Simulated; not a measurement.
Each is relaxed and computed with plane-wave PAW PBE. Which is the only one with a gap?
(A) ZrB2, MoSi2 or CaC2 type
(B) ZrSi2, Cmcm (Zr on 4c, Si on 4c, Si on 4c)
(C) SrZrO3, R3c (Sr on 6a, Zr on 6a, O on 18b)
(D) Zr2C, P4/nmm (Zr on 2a, Zr on 2c, C on 2c)

C, SrZrO3, R3c (Sr on 6a, Zr on 6a, O on 18b). SrZrO3: gap 3.74 eV (indirect); ZrSi2: metal; Zr2C: metal; ZrB2: metal. Constructed cells (a structure type filled with these elements, in neither database checked): Zr2C, P4/nmm (Zr on 2a, Zr on 2c, C on 2c); ZrB2, MoSi2 or CaC2 type. Typed or built starts, not in the databases checked: SrZrO3, R3c (Sr on 6a, Zr on 6a, O on 18b). Not the usual ambient phase: SrZrO3, R3c (it is orthorhombic, Pnma, at ambient conditions); ZrB2, MoSi2 or CaC2 type. All cells were relaxed under the symmetry of their starts (and spin orders); stability against distortions was not tested throughout. Rows with no word on spin ran without spin polarisation. Scalar-relativistic: spin–orbit coupling is off unless named, which matters more the heavier the elements.

Potentials: the earlier of the program's two PAW sets.
